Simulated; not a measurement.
rocksalt-structured FrCl

Computed with an electronic-structure code (plane waves, PAW, 600 eV cutoff): PBEsol, scalar-relativistic, no spin polarisation, 8×8×8 k-mesh, Gaussian smearing of 0.05 eV; PAW files: the program's generated set soft_2.

```
CELL_PARAMETERS angstrom
0.00000 3.57921 3.57921
3.57921 0.00000 3.57921
3.57921 3.57921 0.00000
ATOMIC_POSITIONS crystal
Fr 0.50000 0.50000 0.50000
Cl 0.00000 0.00000 0.00000
```

The structure was built from a prototype; whether the compound forms in it isn't claimed.

At this volume the pressure is -0.62 GPa; it isn't quite the equilibrium of this level of theory.

Path: Γ–X–U | K–Γ–L–W–X, with Γ = (0.000, 0.000, 0.000), X = (0.500, 0.000, 0.500), U = (0.625, 0.250, 0.625), K = (0.375, 0.375, 0.750), L = (0.500, 0.500, 0.500), W = (0.500, 0.250, 0.750) in reciprocal vectors of the calculation's cell.

Bands as a text map, energy in eV from the Fermi level (dashes), each leg drawn with the same width:
```
  2.86 |                          *                     
  2.57 |  *                  *                          
  2.29 | *                       *                      
  2.00 |*                     ***                       
  1.71 |                                                
  1.43 |                                                
  1.14 |                                                
  0.86 |                                                
  0.57 |                                                
  0.29 |                                                
  0.00 |------------------------------------------------
 -0.29 |                                                
 -0.57 |                                                
 -0.86 |                                                
 -1.14 |                                                
 -1.43 |                                                
 -1.71 |                                                
 -2.00 |       **********                     **********
 -2.29 |******* ********************       ***     **** 
 -2.57 |  ***         *******     *****************     
 -2.86 |                  *         *******             
 -3.14 |                                                
 -3.43 |                                                
 -3.71 |                                                
 -4.00 |                                                
 -4.29 |                                                
 -4.57 |                                                
 -4.86 |                                                
        Γ      X      UK       Γ       L       W       X
```

Task: By these bands, is it a metal or an insulator, and if it has a gap, where are the band edges on this path?

Result: An insulator with a gap of 4.13 eV on the path, the valence band topping at X and the conduction band bottoming at Γ; the smallest direct gap is 4.29 eV.

Formal charges Fr⁺, Cl⁻ balance and leave closed shells on every ion, so a band insulator is expected, and the gap is 4.13 eV.

Within 0.6 eV of the edges the projected states are 96 % Cl 3p at the top of the valence band and 84 % Fr 7s at the bottom of the conduction band. The lowest excitation takes an electron from Cl back to Fr, as in ionic insulators.

Kohn–Sham gaps of semilocal functionals lie under measured ones, often by a third or more. Spin–orbit coupling, which matters for such heavy elements, is left out.

Cost: the PBEsol single point behind this (2 atoms in its input) took 4.6 s on 4 threads (processor not recorded). The program was a development build.
